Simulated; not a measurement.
Q: Al3Ni2 (La2O3 or Ni2Al3 type, P-3m1) is relaxed with LDA in a plane-wave PAW code. What lattice parameters of the conventional cell result?

A: a = 3.965 Å, c = 4.808 Å.

Q: Give the free coordinates with the occupied sites.

A: In one choice of origin and axes:

```
atom  site  symmetry       x       y       z
----  ----  --------  ------  ------  ------
Al      1a      -3m.  0.0000  0.0000  0.0000
Al      2d       3m.  0.6667  0.3333  0.3520
Ni      2d       3m.  0.3333  0.6667  0.1459
```

The workflow started from a Materials Project entry (that database holds measured and hypothetical structures alike); the Crystallography Open Database copy checked does not list it. Whether it is the stable phase at ambient conditions was not checked. The LDA relaxation kept the symmetry of its start; of distortions, only those at the zone centre were tested. No spin polarisation was allowed. Axis ratios of metals converge slowly with the k-mesh, so a and c are less sure than the volume.

Potentials: the later of the program's two PAW sets.
